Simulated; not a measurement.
## From formation energies to a reaction energy: HfW

Level of theory: DFT PBE, scalar-relativistic, plane waves, PAW. Settings: cutoff 420 eV, Γ-centred meshes spaced at most about 0.3 Å⁻¹, and about 0.25 Å⁻¹ or finer for metals (2π included), Gaussian smearing. No spin polarisation.

Formation energies are uncorrected and refer to the elements' standard structures at the same level.

These are static total energies at zero pressure. Spin–orbit coupling, which can matter for Hf and W, is left out.

A trial structure of HfW (reached from: VFe type (Cmmm); relaxed: space group Cmmm (No. 65), a = 3.327 Å, b = 4.748 Å, c = 4.668 Å) has a formation energy of 0.195 eV/atom. At its composition the lowest mixture among the elements and 1 reference phase computed alike (others may be missing) consists of these:

```json
{"phase": "Hf (solid)", "source": "element", "ΔE_f (eV/atom)": "-0.001"}
{"phase": "HfW2 (Fd-3m)", "source": "COD", "ΔE_f (eV/atom)": "-0.164"}
```

The lowest database cell of Hf (-0.001) lies slightly below the reference, hence the non-zero entry.

Question: Write the balanced decomposition and find its energy per atom, per formula unit and per mole of formula units.

Answer: Balancing Hf and W gives 2 HfW → Hf + HfW2. The left side holds 4 atoms, and the products take 1/4 (Hf) and 3/4 (HfW2) of them. The mixture therefore lies at 1/4 × (-0.001) + 3/4 × (-0.164) = -0.123 eV/atom. The reaction energy is -0.123 − (0.195) = -0.318 eV/atom. Times 2 atoms that is -0.636 eV per HfW, and times 96.485 it is -61 kJ per mole of HfW. Decomposition is downhill, so the trial structure is unstable against this mixture.
